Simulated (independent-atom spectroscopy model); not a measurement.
Simulated ion backscattering from a thin film (Rutherford cross sections with L'Ecuyer screening, mean atomic weights, no energy loss or resonances); ideal resolution, and atoms about as light as the ion give no peak. Conditions: 1 MeV ⁴He ions, scattering angle 170°.

Task: Which composition gives this spectrum?

```csv
energy (keV),relative intensity
362,2.6
672,72.8
809,100.0
```

In this model the signal per atom, relative to the largest, is 0.0525 for the peak at 362, 0.364 for the peak at 672, 1.00 for the peak at 809.

A. Ca₂As₂O₇
B. Ca₄As₂O
C. Ca₂As₂O
D. CaAs₂O₆

Result: B. Assignments: 362 O, 672 Ca, 809 As. Intensity over signal per atom gives O 2.6/0.0525 ≈ 50, Ca 72.8/0.364 ≈ 200, As 100.0/1.00 ≈ 100, in the ratio 1 : 4 : 2.
